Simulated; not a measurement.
## AlN: computed property card

AlN:
```cif
data_Al4N4
_chemical_formula_sum 'Al4 N4'
_space_group_name_H-M_alt 'Fm-3m'
_space_group_IT_number 225
_space_group_name_Hall '-F 4 2 3'
_cell_length_a 4.04527
_cell_length_b 4.04527
_cell_length_c 4.04527
_cell_angle_alpha 90.000
_cell_angle_beta 90.000
_cell_angle_gamma 90.000
loop_
_atom_site_label
_atom_site_type_symbol
_atom_site_symmetry_multiplicity
_atom_site_Wyckoff_symbol
_atom_site_fract_x
_atom_site_fract_y
_atom_site_fract_z
_atom_site_occupancy
Al1 Al 4 b 0.50000 0.50000 0.50000 1
N1 N 4 a 0.00000 0.00000 0.00000 1
```
(The calculation used a cell of 2 atoms; values per cell refer to that cell.)

Space group Fm-3m (No. 225), rock salt; conventional cell a = b = c = 4.045 Å, α = β = γ = 90.00°.

Method: DFT-PBEsol with PAW potentials. The cell and atoms are relaxed at this level. Other levels are named where they apply.

### Cell and energy

```json
{
  "volume_per_atom": "8.27 Å³",
  "density": "4.11 g/cm³",
  "Formation energy from the elements (no fitted shifts)": "-1.36 eV/atom"
}
```

### Electronic structure

```json
{
 "band_gap": "4.55 eV (indirect)",
 "valence_band_maximum": "at Γ",
 "conduction_band_minimum": "at X (3 equivalent valleys)",
 "smallest_direct_gap_on_the_standard_path": "5.63 eV",
 "electron_effective_mass": "0.33, 0.33, 0.58 mₑ (principal values)",
 "Hole effective mass, band 1 of 3 at the edge": "0.91 along [100], 6.1 along [110], 2.1 along [111] (mₑ)",
 "Hole effective mass, band 2 of 3 at the edge": "0.91 along [100], 0.91 along [110], 2.1 along [111] (mₑ)",
 "Hole effective mass, band 3 of 3 at the edge": "0.33 along [100], 0.25 along [110], 0.23 along [111] (mₑ)",
 "HSE06 gap on the PBEsol cell": "6.02 eV"
}
```

### Mechanics

```json
{
 "Bulk modulus (Birch–Murnaghan fit)": "263 GPa",
 "Pressure derivative B′": "4.0",
 "Elastic constants (relaxed ions, GPa)": "C11 = 453, C12 = 168, C44 = 312",
 "mechanical_stability": "stable (all eigenvalues of C positive)",
 "hill_bulk_and_shear_moduli": "263 and 228 GPa",
 "Young's modulus": "530 GPa",
 "Poisson's ratio": "0.16",
 "debye_temperature_from_the_elastic_constants": "1210 K"
}
```

### Dielectric response

```json
{
  "Electronic dielectric constant ε∞ (DFPT)": "5.17",
  "Static dielectric constant ε0 (ions relaxed, cell fixed)": "18.4",
  "Born charges (a third of the trace)": "Al +2.97, N -2.97 e"
}
```

### Phonons

```json
{
  "Highest zone-centre frequency (without LO–TO term)": "463 cm⁻¹",
  "zone_centre_stability": "no imaginary mode at Γ",
  "dynamical_stability_on_the_path": "stable (no imaginary branch)",
  "zero_point_energy": "90.5 meV/atom",
  "Vibrational entropy at 300 K": "10.5 J/(K·mol of atoms)"
}
```

This is a known high-pressure phase of the composition, computed here at zero pressure and temperature. Symmetry was held in the PBEsol relaxation. The references are the lowest solids computed at this level, not always the standard phases (solids in place of the gases).

Potentials: the later of the program's two PAW sets.
